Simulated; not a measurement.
Clean, relaxed (001) surface of HfBeSi, space group P6_3/mmc (No. 194) (top face towards +c; atoms held fixed, by place in the list: 1, 2, 3, 4, 5, 6):

```
CELL_PARAMETERS angstrom
3.70673 0.00000 0.00000
-1.85337 3.21012 0.00000
0.00000 0.00000 29.49573
ATOMIC_POSITIONS crystal
Be 0.33333 0.66667 0.28818
Si 0.66667 0.33333 0.28818
Hf 0.00000 0.00000 0.34870
Be 0.66667 0.33333 0.40922
Si 0.33333 0.66667 0.40922
Hf 0.00000 0.00000 0.46974
Be 0.33333 0.66667 0.52973
Si 0.66667 0.33333 0.53031
Hf 0.00000 0.00000 0.59063
Be 0.66667 0.33333 0.65212
Si 0.33333 0.66667 0.65115
Hf 0.00000 0.00000 0.70799
```

Method: DFT PBE, scalar-relativistic, plane waves, PAW. Cutoff 420 eV; k points 9×9×1 on the computed 12-atom cell (Γ-centred); Gaussian smearing, width 0.10 eV; no spin polarisation. A dipole correction removes the field between periodic images along c.

E_ads counts from the clean slab and the free adsorbate (spin-polarised where it has unpaired electrons); negative means bound. With the adsorbate the cell is lengthened along c to keep the vacuum.

Q: H (atom) is put at the hollow (over Be) at (0.67, 0.33), 0.4 Å under the top layer site, one adsorbate per 11.9 Å². What structure does it relax to?

A: E_ads = -3.27 eV. Contacts: H–Hf 2.31 Å.

```
CELL_PARAMETERS angstrom
3.70673 0.00000 0.00000
-1.85337 3.21012 0.00000
0.00000 0.00000 31.49573
ATOMIC_POSITIONS crystal
Be 0.33333 0.66667 0.26988
Si 0.66667 0.33333 0.26988
Hf 0.00000 0.00000 0.32656
Be 0.66667 0.33333 0.38323
Si 0.33333 0.66667 0.38323
Hf 0.00000 0.00000 0.43991
Be 0.33333 0.66667 0.49660
Si 0.66667 0.33333 0.49630
Hf 0.00000 0.00000 0.55306
Be 0.66667 0.33333 0.60822
Si 0.33333 0.66667 0.61018
Hf 0.00000 0.00000 0.66382
H 0.66667 0.33333 0.69101
```

Each end is the local minimum or symmetric point that its start leads to.

The adsorbed runs have no spin polarisation, so weakly bound open-shell ends lie too high.

Wall-clock times, where recorded: PBE single point, 23 s; PBE cell relaxation (6 atoms), 63 s; PBE relaxation (4 runs, 12 to 13 atoms), 2.9 to 14 min each. They ran on one thread (processor not recorded). Launch command of the longest: `dft run input.yaml --threads 1 --pin off --max-ram 3072MiB --backend cpu --events-out ev --progress --plain --runs-dir out`. This isn't a like-for-like benchmark. The program was a development build.
